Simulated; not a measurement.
# CdSbS2I — electric field gradients

The cell is a refined structure from the COD, relaxed with PBE at fixed cell and then changed (all 4 Cl of one site replaced by I, ions relaxed).

Space group Pnma (No. 62); a = 9.5850, b = 3.9910, c = 12.4430 Å.

| site | Wyckoff | site symmetry | x | y | z |
| --- | --- | --- | --- | --- | --- |
| Cd | 4c | .m. | 0.9700 | 0.7500 | 0.2465 |
| Sb | 4c | .m. | 0.6903 | 0.2500 | 0.4663 |
| S9 | 4c | .m. | 0.7278 | 0.7500 | 0.3327 |
| S13 | 4c | .m. | 0.4405 | 0.2500 | 0.3974 |
| I | 4c | .m. | 0.0787 | 0.2500 | 0.3930 |

One atom of each set is listed.

Method: Kohn–Sham DFT, PBE, plane waves and PAW, scalar-relativistic, 420 eV cutoff, Γ-centred 3×7×3 k-points, Fermi–Dirac smearing 0.02 eV.

C_Q = eQV_zz/h, which is 24.18 MHz for Q = 1 b and V_zz = 10²¹ V/m²; η = (V_xx − V_yy)/V_zz.

¹²³Sb: I = 7/2, Q = -692.0 mb; ³³S: I = 3/2, Q = -69.40 mb; ¹²⁷I: I = 5/2, Q = -688.2 mb. Nuclear quadrupole moments: year-2017 set (Pyykkö).

(1) Which values are expected at the nuclei?

Answers

(1) 

```json
{"site": "Cd", "atoms": "4", "first shell": "4 S at 2.56–2.70 Å, 2 I at 2.90 Å", "V_zz (10²¹ V/m²)": "-3.87", "η": "0.24", "C_Q (MHz)": "–"}
{"site": "Sb", "atoms": "4", "first shell": "3 S at 2.54–2.62 Å; also 2 S at 2.90 Å", "V_zz (10²¹ V/m²)": "-15.33", "η": "0.11", "C_Q (MHz)": "256"}
{"site": "S9", "atoms": "4", "first shell": "2 Cd at 2.56–2.66 Å, 2 Sb at 2.62 Å", "V_zz (10²¹ V/m²)": "-6.32", "η": "0.45", "C_Q (MHz)": "10.6"}
{"site": "S13", "atoms": "4", "first shell": "1 Sb at 2.54 Å, 2 Cd at 2.70 Å; also 2 Sb at 2.90 Å", "V_zz (10²¹ V/m²)": "6.20", "η": "0.35", "C_Q (MHz)": "-10.4"}
{"site": "I", "atoms": "4", "first shell": "2 Cd at 2.90 Å, angle 87°", "V_zz (10²¹ V/m²)": "-25.1", "η": "0.50", "C_Q (MHz)": "418"}
```

At Cd V_zz points along its shortest bond, to S (within 6°). At S13 V_zz points along its shortest bond, to Sb (within 4°).

Cd has no stable isotope with a ground-state quadrupole moment in the table, so no C_Q is given.

The substituted crystal keeps its parent's cell, where the PBE pressure is 6 GPa, so with PBE the cell would grow if it were relaxed. Without spin–orbit coupling the gradients at and beside I can be off by some per cent, at some sites by more. With these PAW files V_zz is typically within 2 to 3 % of all-electron values, but misses above 10 % occur on Sb.

The relaxation (8 steps) took 3.4 min of wall time (14 min of CPU time) and 2.3 GiB at its peak, on 4 threads of Arm Neoverse V1 (aarch64; 8 cores open to the job, memory cap 8.0 GiB, no GPU), a shared host with a load of 0.6 a core.
